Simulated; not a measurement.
Candidates compared on computed values. A film clamped on a beam works by its effective transverse coefficient e₃₁,f, which adds the part that comes from the free strain along the normal.

The yardstick is AlN. c-oriented films; the sign of axis 3 is chosen so that e₃₃ is positive. Field 20 V/μm.

Computed with a plane-wave PAW program. e₃₁, e₃₃, C₁₃, C₃₃: LDA, relaxed-ion tensors by finite strain, axis 3 along c; ε₃₃: LDA, linear response at fixed cell.

Started from generated or typed cells, with no claim that the phase is known: 4H-ZnO. Runs started from generated or typed cells of the structure named: AlN. Not checked to be the ambient phase: SiC (P6₃mc, hP16); BaTiO3 (R3m, slightly distorted cubic perovskite). Known as low-temperature phases: BaTiO3 (R3m, slightly distorted cubic perovskite). Spin–orbit coupling is left out unless named.

| crystal | e₃₁ (C/m²) | e₃₃ (C/m²) | C₁₃ (GPa) | C₃₃ (GPa) | ε₃₃ (static) |
|---|---|---|---|---|---|
| ZnSnO3 (R3c) | 0.82 | 0.61 | 135 | 266 | 21.2 |
| SiC (P6₃mc, hP16) | −0.07 | 0.16 | 61 | 565 | 10.7 |
| AlN (wurtzite), reference | −0.67 | 1.67 | 112 | 370 | 9.53 |
| 4H-ZnO | −0.61 | 1.19 | 120 | 246 | 10.1 |
| BaTiO3 (R3m, slightly distorted cubic perovskite) | 3.53 | 4.99 | 60 | 292 | 53.1 |

Working rules: e₃₁,f = e₃₁ − e₃₃ C₁₃/C₃₃; d₃₃,f = e₃₃/C₃₃; stress = |e₃₁,f| × field; figure = e₃₁,f²/(ε₀ε₃₃) = e₃₁,f²/(0.008854 ε₃₃) in GPa.

**Question.** Compute e₃₁,f, d₃₃,f, film stress and harvesting figure for ZnSnO3, showing the steps.

**Answer.** 
1. e₃₁,f = 0.82 − 0.61 × 135/266 = 0.510 C/m²
2. d₃₃,f = 1000 × 0.61/266 = 2.3 pm/V
3. film stress: |0.510| × 20 = 10 MPa
4. harvesting figure: (0.510)²/(0.008854 × 21.2) = 1.4 GPa

**Question.** Which order results for harvesting figure (highest first)?

**Answer.** The same steps for every row:

```
crystal                                            e₃₁,f (C/m²)  d₃₃,f (pm/V)  film stress (MPa)  harvesting figure (GPa)
-------------------------------------------------  ------------  ------------  -----------------  -----------------------
ZnSnO3 (R3c)                                              0.510           2.3                 10                      1.4
SiC (P6₃mc, hP16)                                        −0.087          0.28                1.7                    0.080
AlN (wurtzite), reference                                −1.176           4.5                 24                       16
4H-ZnO                                                   −1.190           4.8                 24                       16
BaTiO3 (R3m, slightly distorted cubic perovskite)         2.505            17                 50                       13
```

By harvesting figure (highest first): AlN (16 ×/÷ 1.32) ≈ 4H-ZnO (16 ×/÷ 1.32) ≈ BaTiO3 (R3m, slightly distorted cubic perovskite) (13 ×/÷ 1.51), ZnSnO3 (1.4 ×/÷ 1.6), SiC (P6₃mc, hP16) (0.080 ×/÷ 1.3). The ×/÷ follows from allowances picked for this note (e₃₁ 12 %, e₃₃ 12 %, C₁₃ 10 %, C₃₃ 10 %, ε₃₃ 12 %, 12 % for the model), carried to first order in the logarithm and added in quadrature; ≈ joins neighbours closer than their two factors, as logarithms, added in quadrature. On this figure 0 of 4 candidates do clearly better than the reference.

Single-domain 0 K values; domain walls add much in ferroelectric films. Where several phases of a formula are at hand, those over 0.1 eV/atom above the lowest were not drawn (by r²SCAN where it compared them, else by the largest value; a layered or molecular lowest phase counts only with a dispersion term); other phases could lie lower still. Each row is the phase named, which need not be the stable one under ambient conditions. The rows are a sample and no shortlist: familiar crystals first, some related and some not, whatever their agreement with measurement; tables with many equal figures were not kept. Limits of the draw: polar uniaxial crystals, |e₃₃| over 0.1 C/m², ε₃₃ under 300; no unfamiliar magnets, and cubic perovskites only if shown or known to be stable. As a rule kept out of such tables: 4f compounds, open-shell compounds run without a Hubbard term, cells found unstable in the tests at hand, cells close to a higher symmetry, and runs set to a pressure or over 12 % in volume from the crystal's fullest run.
